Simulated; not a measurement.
**Notes on Yb3SnO**

```
CELL_PARAMETERS angstrom
4.73889 0.00000 0.00000
0.00000 4.73889 0.00000
0.00000 0.00000 4.73889
ATOMIC_POSITIONS crystal
Yb 0.50000 0.00000 0.00000
Yb 0.00000 0.50000 0.00000
Yb 0.00000 0.00000 0.50000
Sn 0.50000 0.50000 0.50000
O 0.00000 0.00000 0.00000
```

Method: r2SCAN, no spin polarisation; PAW, plane waves to 500 eV, 4×4×4 Γ-centred mesh, fermi-dirac occupations (width 0.1 eV), atoms fixed.

**Question.** What do density and ELF say about some of the short contacts?

**Answer.** Yb–O at 2.37 Å: least valence density 0.34 e/Å³ and ELF 0.09 there. Sn–Yb at 3.35 Å: least valence density 0.14 e/Å³ and ELF 0.18 there. Both are smooth PAW fields, read partly inside the augmentation spheres.

**Question.** What is the formation energy?

**Answer.** -1.77 eV an atom against the elements' usual phases (free molecules for gases, crystals otherwise, with no correction for O₂ or N₂), so it is bound against them; other compounds may still compete. Relaxing would lower it.

**Question.** Is there a gap?

**Answer.** It is a metal, with about 0.48 states/eV a cell as the mean within 0.25 eV of the Fermi level, mostly Yb d (71 %) and Yb f (25 %).

**Question.** What does the stress say?

**Answer.** The pressure is 0.7 GPa (compression positive), so with the atoms held at these fractions the cell would first expand.

**Question.** Give the Bader charges.

**Answer.** Bader charges in e: Yb +1.25, Sn -2.25, O -1.51. In the mean Yb gives up most and Sn takes most.

Origin: a known structure type with other elements, at an estimated volume, so it need not be a known compound. Caveats: no spin polarisation, so a magnetic state may lie lower; the k mesh is coarse if the cell is a metal; f levels without a U or exact exchange are poorly placed.

Cost: the run behind this (5 atoms in its input) took 36 s of wall time on one thread (processor not recorded). The program was a development build.
